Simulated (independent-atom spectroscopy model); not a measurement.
## Microprobe k-ratios of LaCu₅

Material: LaCu₅, density 8.172 g/cm³ (from a DFT-relaxed cell). Simulated microprobe data: single-scattering Monte Carlo (8000 tracks, Dirac elastic cross sections, Joy-Luo stopping), k-ratios against notional pure-element standards, absorption on the way out, no fluorescence or Coster-Kronig feeding. H to Be give no line.

Beam 25 keV at normal incidence, take-off angle 40°.

```
 line  mass share (%)  k-ratio  k / mass fraction  escaping fraction  mean depth (nm)
La Lα            30.4    0.284               0.93               0.87              460
Cu Kα            69.6    0.687               0.99               0.93              410
```

Run: 1.0 s of CPU time on 1 thread of Intel(R) Xeon(R) Processor @ 2.60GHz (shared host), peak memory 0.87 GiB. The time includes the standards where they had not yet been cached.
